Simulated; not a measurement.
Mo2N:
```yaml
crystal:
  lattice:
    - [-2.09549, 2.09549, 3.95359]
    - [2.09549, -2.09549, 3.95359]
    - [2.09549, 2.09549, -3.95359]
  atoms:
    - { symbol: Mo, position: [0.98921, 0.48921, 0.50000] }
    - { symbol: Mo, position: [0.23921, 0.23921, 0.00000] }
    - { symbol: Mo, position: [0.76079, 0.76079, 0.00000] }
    - { symbol: Mo, position: [0.51079, 0.01079, 0.50000] }
    - { symbol: N, position: [0.25000, 0.75000, 0.50000] }
    - { symbol: N, position: [0.50000, 0.50000, 0.00000] }
```

Relaxed with LDA. Special points in fractions of this cell's reciprocal vectors: Γ (0.000, 0.000, 0.000); X (0.000, 0.000, 0.500); P (0.250, 0.250, 0.250); N (0.000, 0.500, 0.000); M (0.500, 0.500, -0.500); S (0.320, 0.680, -0.320); S0 (-0.320, 0.320, 0.320); R (-0.140, 0.140, 0.500); G (0.500, 0.500, -0.140).

Problem. List the band energies nearest the Fermi level at these points for the unnamed program at the LDA level (PAW).

Solution. In eV from the Fermi level; about four levels below and three above (degenerate sets whole), none deeper than 8.9 eV; points with the same levels are listed once.

```json
[
 {"k": "Γ", "below": "-0.98 -0.98 -0.62 -0.62 -0.39", "above": "0.29 1.79 2.53"},
 {"k": "X", "below": "-2.02 -2.02 -1.69 -1.69", "above": "0.07 0.07 1.55 1.55"},
 {"k": "P", "below": "-1.54 -1.54 -1.28 -1.28", "above": "0.75 0.75 1.09 1.09"},
 {"k": "N", "below": "-1.95 -0.75 -0.39 -0.13", "above": "0.29 1.15 1.23"},
 {"k": "M", "below": "-3.88 -3.88 -0.03 -0.03", "above": "0.17 0.17 0.59 0.59"},
 {"k": "S", "below": "-1.31 -1.24 -0.34 -0.21", "above": "0.95 1.22 1.28"},
 {"k": "R", "below": "-2.55 -2.55 -1.79 -1.79", "above": "0.47 0.47 1.12 1.12"}
]
```

Space group I4_1/amd (anti-anatase). The workflow started from a Materials Project entry (that database holds measured and hypothetical structures alike); the Crystallography Open Database files this formula in space group No. 141, but the cells were not matched. Whether it is the stable phase at ambient conditions was not checked. The cell was relaxed with LDA under the symmetry of its start; phonons show weakly imaginary modes. No spin polarisation was allowed. Spin–orbit coupling is left out wherever it is not named.

Potentials: the earlier of the program's two PAW sets. The files were generated under PBE; for other functionals the program regenerates the frozen cores, and for LDA and PBEsol the local potential too.
